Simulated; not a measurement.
**KAcTe2 in the NaFeO2-type structure**

Method: PBEsol, scalar-relativistic; no spin polarisation; PAW, 600 eV, 6×6×6 k-mesh, Gaussian smearing of 0.05 eV. The datasets are the program's generated set soft_2.

```
K Ac Te
1.0
     2.39027    1.38002    8.09292
    -2.39027    1.38002    8.09292
     0.00000   -2.76005    8.09292
K Ac Te
1 1 2
Direct
  0.50000 0.50000 0.50000
  0.00000 0.00000 0.00000
  0.25837 0.25837 0.25837
  0.74163 0.74163 0.74163
```

This is a trial structure made by placing the elements on a prototype's sites, so it needn't be the stable form.

The cell is relaxed to zero pressure at this level.

Path: Γ–T–H2 | H0–L–Γ–S0 | S2–F–Γ, with Γ = (0.000, 0.000, 0.000), T = (0.500, 0.500, 0.500), H2 = (0.814, 0.186, 0.500), H0 = (0.500, -0.186, 0.186), L = (0.500, 0.000, 0.000), S0 = (0.343, -0.343, 0.000), S2 = (0.657, 0.000, 0.343), F = (0.500, 0.000, 0.500) in reciprocal vectors of the calculation's cell.

**Question.** Is it a metal or an insulator, and if it has a gap, where are the band edges on this path?

**Answer.** An insulator with a gap of 1.74 eV on the path, the valence band topping at Γ and the conduction band bottoming at F; the smallest direct gap is 2.14 eV.

Bands as a text map, energy in eV from the Fermi level (dashes), each leg drawn with the same width:
```
  5.57 |*******************************************************
  5.14 |***************************** *********************** *
  4.71 |******  * *** **  ******** ************  **************
  4.29 |    ******* ******  *******  *   ****************** ** 
  3.86 |****  *************** *******************   ***********
  3.43 |     *     ***    ********* *     ****       **** **   
  3.00 |***********   **  ****************** *    ****** ** ***
  2.57 |  **     *    *****        ***   **  *******    *****  
  2.14 |**********   ******          ************           ***
  1.71 |         *****     **      ***           **        **  
  1.29 |                     ******                **    **    
  0.86 |                                             ****      
  0.43 |                                                       
  0.00 |-------------------------------------------------------
 -0.43 |                                                       
 -0.86 |*********                   *******                 ***
 -1.29 | ***    *********    *********   ****  ************* * 
 -1.71 |    *** * ****************  *     ************  *   *  
 -2.14 |*******************************************************
 -2.57 |         ************    ***       *  ****        **   
 -3.00 |    *****  ***********   ****     * *******      ****  
 -3.43 |****                  ***    *****         ******    **
 -3.86 |                                                       
 -4.29 |                                                       
 -4.71 |                                                       
 -5.14 |                                                       
 -5.57 |                                                       
 -6.00 |                                                       
        Γ      T      HH       L       Γ       SS      F      Γ
```

Formal charges K⁺, Ac³⁺, Te²⁻ balance and leave closed shells on every ion, so a band insulator is expected, and the gap is 1.74 eV.

Within 0.6 eV of the edges the projected states are 88 % Te 5p at the top of the valence band and 79 % Ac 6d at the bottom of the conduction band. Crossing the gap moves an electron from the anion's filled p shell to the metal's empty orbitals, as in polar semiconductors.

Kohn–Sham gaps of semilocal functionals lie under measured ones, often by a third or more. For elements this heavy, spin–orbit coupling would shift levels and gaps; it isn't included here.

Cost: a run of the PBEsol single point behind this (4 atoms in its input) took 27 s of wall time on 4 threads of Intel Xeon Platinum 8259CL (Skylake/Cascade Lake), with a peak memory of 1.4 GiB. Launch command: `dft run input.yaml --threads 4 --pin off --max-ram 4096MiB --backend cpu --events-out ev --progress --plain --runs-dir out`. The host was shared, and the program was a development build.
